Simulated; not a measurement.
input.yaml

```yaml
crystal:
  lattice:
    - [4.215, 0.0, 0.0]
    - [0.0, 4.215, 0.0]
    - [0.0, 0.0, 4.215]
  atoms:
    - { symbol: Nb, position: [0.0, 0.0, 0.0] }
    - { symbol: Cd, position: [0.0, 0.5, 0.5] }
    - { symbol: Cd, position: [0.5, 0.0, 0.5] }
    - { symbol: Cd, position: [0.5, 0.5, 0.0] }
basis:
  ecutwfc: 420
kpoints:
  mp_grid: { grid: [4, 4, 4] }
hamiltonian:
  xc: pbe
scf:
  occupations: { method: gaussian, width: 0.1 }
output:
  forces: true
  stress: true
  eigenvalues: true
```

Launched with
```bash
dft run input.yaml --threads 1 --pin off --max-ram 2560MiB --backend cpu --events-out ev --progress --plain --runs-dir out
```

Computed with DFT PBE, scalar-relativistic, plane waves, PAW.

Part of what the program printed, abridged (iterations and final results):

```
SCF iter   1: F=—  HF=-29314.996417 eV  |F-HF|=—  |Δ(HF+E_count)|=         —  Δρ=3.34e-3  dr2=1.90e-2  ethr=1.77e-3  ⟨swp⟩=6.6  Hψ=1494  notcnv=0
SCF iter   2: F=—  HF=-29314.996220 eV  |F-HF|=—  |Δ(HF+E_count)|=   1.97e-4  Δρ=1.77e-3  dr2=5.41e-3  ethr=2.61e-5  ⟨swp⟩=1.8  Hψ=539  notcnv=0
SCF iter   3: F=—  HF=-29314.995522 eV  |F-HF|=—  |Δ(HF+E_count)|=   6.98e-4  Δρ=1.90e-4  dr2=1.78e-5  ethr=7.42e-6  ⟨swp⟩=2.0  Hψ=452  notcnv=0
SCF iter   4: F=—  HF=-29314.995576 eV  |F-HF|=—  |Δ(HF+E_count)|=   5.45e-5  Δρ=5.51e-5  dr2=4.06e-6  ethr=2.44e-8  ⟨swp⟩=2.0  Hψ=669  notcnv=0
automatic band count: iteration 4 solves 43 bands in place of 44: the levels show a gap, and the empty bands left out lie too high to hold charge; the band table lists the bands solved (type scf.n_extra_bands for more)
SCF iter   5: F=—  HF=-29314.995576 eV  |F-HF|=—  |Δ(HF+E_count)|=   5.18e-7  Δρ=1.67e-5  dr2=3.72e-7  ethr=5.56e-9  ⟨swp⟩=2.0  Hψ=491  notcnv=0
SCF iter   6: F=-29314.995576 eV  HF=-29314.995576 eV  |F-HF|=6.60e-8  |Δ(HF+E_count)|=   7.27e-8  Δρ=1.02e-5  dr2=8.72e-8  ethr=1.37e-10  ⟨swp⟩=6.2  Hψ=1540  notcnv=0
SCF 1 converged in 6 iterations: F = -29314.995576 eV  dr2 = 8.72e-8
SCF converged after 6 iterations
Free energy (F): -29314.995576 eV
Harris-Foulkes:  -29314.995576 eV  (|F-HF|=6.60e-8)
Internal energy: -29314.987145 eV  (E = F + TS)
E sigma→0 (E₀):  -29314.991360 eV
Entropy (-TS):   -0.008431 eV (-2.108 meV/atom)
Fermi energy:    17.183339 eV
--- Per-component energies (eV) ---
  E_band       = -1101.540267
  E_kinetic    = 1910.274499
  E_local      = -9050.926285  (includes V_loc(G=0)·N_el)
  E_nonlocal   = 214.834476
  E_hartree    = 4211.477975
  E_xc         = -709.458363
  E_vxc        = -883.128689  (∫ρ·V_xc dr)
  E_paw        = -15315.998449  (= ΣΔE_a)
  E_vpaw       = -1715.529917  (= ΣTr[D̂ρ^β])
  E_aug_tail   = 0.000053  (compensation charges beyond the density's cutoff)
  E_ewald      = -10575.191049
  E_smearing   = -0.008431  (= −TS)
--- Forces (eV/Å), atoms counted from 1 ---
  atom   1  Nb     0.00000000     0.00000000     0.00000000
  atom   2  Cd     0.00000000     0.00000000     0.00000000
  atom   3  Cd     0.00000000     0.00000000     0.00000000
  atom   4  Cd     0.00000000     0.00000000     0.00000000
--- Stress (GPa, compression-positive) ---
        7.148636       0.000000       0.000000
        0.000000       7.148636       0.000000
        0.000000       0.000000       7.148636
  P = ⅓ Tr σ = 7.1486 GPa (71.486 kbar)
--- Band table (eV; the first three rows and the last of 10) ---
  k-point 0: bands = ["-85.5864", "-85.5803", "-85.5803", "-46.6786", "-46.6786", "-46.6786", "-46.6047", "-46.6047", "-46.6047", "-46.6026", "-46.6026", "-46.6026", "-37.8632", "-13.9373", "-13.9373", "-13.9373", "7.2391", "7.4819", "7.4819", "7.4819", "7.7683", "7.7683", "8.3275", "8.5324", "8.5324", "8.5324", "8.9175", "8.9175", "9.3184", "9.4066", "9.4066", "9.4066", "16.0669", "16.0669", "17.1891", "17.1891", "17.1891", "18.2754", "18.2754", "18.2754", "22.5522", "22.9618", "22.9618"]
  k-point 1: bands = ["-85.5856", "-85.5810", "-85.5803", "-46.6767", "-46.6767", "-46.6750", "-46.6065", "-46.6058", "-46.6058", "-46.6048", "-46.6033", "-46.6033", "-37.8627", "-13.9490", "-13.9379", "-13.9379", "7.4505", "7.5611", "7.6910", "7.6910", "7.8766", "7.9846", "8.4484", "8.5662", "8.5662", "8.6570", "8.9222", "9.0468", "9.0674", "9.0674", "9.1737", "9.4069", "13.7877", "16.1190", "16.5178", "16.5178", "17.6894", "18.2284", "19.4431", "19.4431", "21.2709", "22.6935", "24.2857"]
  k-point 2: bands = ["-85.5843", "-85.5823", "-85.5803", "-46.6748", "-46.6748", "-46.6710", "-46.6109", "-46.6076", "-46.6076", "-46.6049", "-46.6036", "-46.6036", "-37.8622", "-13.9607", "-13.9385", "-13.9385", "7.6593", "7.7417", "8.0270", "8.1543", "8.1543", "8.3073", "8.3453", "8.3621", "8.3621", "8.3732", "8.7239", "8.7239", "8.8483", "9.0033", "9.4071", "10.7857", "11.0606", "16.0828", "16.0828", "16.1855", "18.0367", "18.1823", "20.2664", "21.2656", "21.2656", "22.3501", "22.3501"]
  k-point 9: bands = ["-85.5823", "-85.5823", "-85.5823", "-46.7094", "-46.6517", "-46.6517", "-46.6271", "-46.6271", "-46.6271", "-46.5885", "-46.5885", "-46.5885", "-37.8616", "-13.9522", "-13.9522", "-13.9522", "7.6104", "7.6186", "7.6186", "7.6186", "8.1686", "8.1686", "8.1686", "8.5501", "8.5501", "8.5501", "8.7308", "8.7308", "9.3047", "9.3047", "9.3047", "14.5819", "14.5819", "14.5819", "14.5891", "15.7878", "15.7878", "15.7878", "18.5469", "18.5469", "20.7960", "21.3221", "21.3221"]
```

Self-consistency was reached.

Time: 1.8 s on 1 thread of Arm Neoverse V2 (shared host), peak memory 0.32 GiB.

The k mesh is coarse.